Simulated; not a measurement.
SiC$_{4}$ in space group Pn-3m (No. 224; Si on 2a, C on 8e) at seven volumes, r²SCAN in a plane-wave PAW code, atoms relaxed at each in a fixed cubic cell. One row is withheld.

| V (Å³/atom) | P (GPa) |
|---|---|
| 15.962 | 12.27 |
| 16.488 | 7.57 |
| 17.014 | 3.51 |
| 17.540 | 0.01 |
| 18.066 | ? |
| 18.593 | -5.58 |
| 19.119 | -7.79 |

Problem. Fit the shown pressures and predict the withheld one.

Solution. Third-order Birch–Murnaghan: P = (3/2)B₀(x^(7/2) − x^(5/2))[1 + (3/4)(B′ − 4)(x − 1)] with x = (V₀/V)^(2/3). Least squares on the six rows gives V₀ = 17.543 Å³/atom, B₀ = 107.6 GPa, B′ = 3.99. At V = 18.066, x = 0.9806 and P = -2.98 GPa. The run itself gave -3.00 GPa.

The start of the workflow was typed in or built on a structure type; neither database checked (COD, Materials Project) lists it. Its standing as an ambient phase is unchecked. The cell was relaxed with r²SCAN under the symmetry of its start; its stability against distortions is not shown here. Its formation energy is positive at this level, so the compound is at best metastable against the elements.

Potentials: the earlier of the program's two PAW sets.
